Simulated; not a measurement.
The elements of this relaxed crystal are hidden behind letters.

```
lattice vectors (Å)
   4.1864    0.0000    0.0000
   0.0000    4.1864    0.0000
   0.0000    0.0000    4.1864
fractional positions
X 0.0000 0.0000 0.0000
Z 0.5000 0.5000 0.5000
Q 0.5000 0.0000 0.0000
Q 0.0000 0.0000 0.5000
Q 0.0000 0.5000 0.0000
```

Theory: DFT PBE, scalar-relativistic, plane waves, PAW. Settings of the last relaxation (5-atom cell): 420 eV, 8×8×8 k points, Gaussian smearing of 0.02 eV, no spin polarisation.

```
Space group                              : Pm-3m (No. 221)
Conventional cell                        : a = 4.186 Å
Volume per atom                          : 14.67 Å³
Density                                  : 7.84 g/cm³
Formation energy                         : −2.421 eV/atom
Gap on the 8×8×8 mesh of the 5-atom cell : 2.33 eV
```

Energies are uncorrected and count from the elements' standard states at the same level.

Question: X is a d-block element of period 5, Z is a p-block element of period 6 and Q is a p-block element of period 2. Which elements are they?

Answer: X = Zr, Z = Pb, Q = O, so the formula is ZrPbO3, here in the cubic perovskite type. Density times volume gives a mean mass of 7.84 × 14.67/1.6605 = 69.3 u per atom, and this set has 69.3 u. Zr has 6 O at 2.09 Å; Pb is surrounded by 12 O at 2.96 Å; O has 2 Zr at 2.09 Å, 4 Pb at 2.96 Å and 8 O at 2.96 Å. Other sets within the hints have nearly the same mass, so mass alone doesn't settle it; this one was computed.

Spin–orbit coupling, which can matter for Pb, is left out. Kohn–Sham gaps at this level usually fall short of measured ones. The missing spin–orbit coupling can work the other way here. Symmetry constrained the relaxation, so the result can be a saddle point. Another cell of ZrPbO3 relaxed alike, in R3m, lies 48 meV/atom lower, so this cell isn't the stable form at this level.

Wall times with 5 atoms in the input, where recorded: PBE single point, 1.6 s; PBE cell relaxation (3 runs), 10 to 35 s each. They ran on one thread of Arm Neoverse V2. Launch command: `dft run input.yaml --threads 1 --pin off --max-ram 2560MiB --backend cpu --events-out ev --progress --plain --runs-dir out`. Each time covers all that its run computed. The hosts were shared, so the times are rough. The program was a development build.
